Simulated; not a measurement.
Consider the following.

Ge3N4:
```xyz
14
Lattice="0.0000 4.1156 4.1156 4.1156 0.0000 4.1156 4.1156 4.1156 0.0000" Properties=species:S:1:pos:R:3 pbc="T T T"
Ge     5.1445     5.1445     5.1445
Ge     5.1445     3.0867     3.0867
Ge     3.0867     5.1445     3.0867
Ge     3.0867     3.0867     5.1445
Ge     2.0578     2.0578     2.0578
Ge     0.0000     0.0000     0.0000
N      7.1355     7.1355     7.1355
N      7.1355     5.2113     5.2113
N      5.2113     7.1355     5.2113
N      5.2113     5.2113     7.1355
N      3.1535     3.1535     3.1535
N      3.1535     5.0777     5.0777
N      5.0777     3.1535     5.0777
N      5.0777     5.0777     3.1535
```

This is the PBEsol-relaxed structure.

Question: All from PBEsol in a plane-wave PAW code, unless another level is named. Give the Bader charges.

Answer: Ge +1.94 to +2.07, N -1.52 e.

Space group Fd-3m. The cell was relaxed with PBEsol under the symmetry of its start.

Potentials: the later of the program's two PAW sets.
